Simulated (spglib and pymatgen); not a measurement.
LaF₃ in P6₃/mmc

Space group P6₃/mmc (No. 194); a = b = 4.150 Å, c = 7.327 Å, α = β = 90.00°, γ = 120.00°

```tsv
atom	site	symmetry	x	y	z
La	2c	-6m2	0.3333	0.6667	0.2500
F	4f	3m.	0.6667	0.3333	0.0800
F	2b	-6m2	0.0000	0.0000	0.2500
```

### Question
What layers does a cut along (001) meet, and what is the surface unit cell?

### Answer
Surface mesh 4.150 Å × 4.150 Å, angle 120.0°, area 14.91 Å². The stacking repeats (up to a lateral shift) every 7.327 Å. Layers (atoms within 0.1 Å grouped), per mesh:

| layer | height (Å) | atoms | formal charge | gap to next (Å) |
|---|---|---|---|---|
| 1 | 0.00 | F | -1 | 1.17 |
| 2 | 1.17 | F | -1 | 1.25 |
| 3 | 2.42 | F La | +2 | 1.25 |
| 4 | 3.66 | F | -1 | 1.17 |
| 5 | 4.84 | F | -1 | 1.25 |
| 6 | 6.08 | F La | +2 | 1.25 |

With formal charges La +3, F -1: the layers are charged, but a repeat unit that starts at layer 2 has no dipole, Tasker type II (non-polar for that cut).

The structure is the DFT-relaxed one (GGA, GGA+U or r2SCAN) of Materials Project entry mp-8354. By spglib and pymatgen, symprec 0.01 Å.
